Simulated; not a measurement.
Mo$_{2}$CO$_{2}$:
```xyz
5
Lattice="2.9106 0.0000 0.0000 -1.4553 2.5206 0.0000 0.0000 0.0000 37.0000" Properties=species:S:1:pos:R:3 pbc="T T F"
O      0.0000     1.6804    15.9439
Mo     1.4553     0.8402    17.1248
C      0.0000     0.0000    18.5180
Mo     0.0000     1.6804    19.8451
O      0.0000     0.0000    21.0561
```
The layer is periodic in x and y and isolated along z. Its two faces differ (O sits on different sites), and so do their work functions; the one listed is that of a single face.

In-plane strain on the PBE-relaxed layer, atoms relaxed; DFT-PBE with PAW potentials. Strained cells keep their symmetry and size, so buckling under compression is not allowed; words on stability below refer to the unstrained layer.

```tsv
strain x / y (%)	ΔE (meV/atom)	tension xx (N/m)	tension yy (N/m)	thickness (Å)	work function (eV)
-4 / -4	62.4	-18.83	-18.83	5.30	7.52
-2 / -2	14.7	-8.43	-8.43	5.21	7.42
-1 / 0	(withheld)	(withheld)	(withheld)	(withheld)	(withheld)
0 / 0	0.0	0.00	0.00	5.11	7.31
1 / 0	1.3	2.82	0.80	5.09	7.28
2 / 2	(withheld)	(withheld)	(withheld)	(withheld)	(withheld)
4 / 4	48.7	11.94	11.94	4.91	7.01
```

Q: Some entries are withheld; supply them.

A: 
- 2 / 2, ΔE (meV/atom): 12.9
- 2 / 2, tension xx (N/m): 6.73
- 2 / 2, tension yy (N/m): 6.73
- 2 / 2, thickness (Å): 5.02
- 2 / 2, work function (eV): 7.16
- -1 / 0, ΔE (meV/atom): 1.4
- -1 / 0, tension xx (N/m): -3.00
- -1 / 0, tension yy (N/m): -0.88
- -1 / 0, thickness (Å): 5.14
- -1 / 0, work function (eV): 7.34

Space group P3m1 (M2XT2 MXene (mixed sites)-type). The layer was typed in or built on a layer type; whether it exists free-standing was not checked. Symmetry was held in the PBE relaxation; whether a distortion lowers the energy is not shown. The run is not spin-polarised. No Hubbard U is applied.

Potentials: the later of the program's two PAW sets.
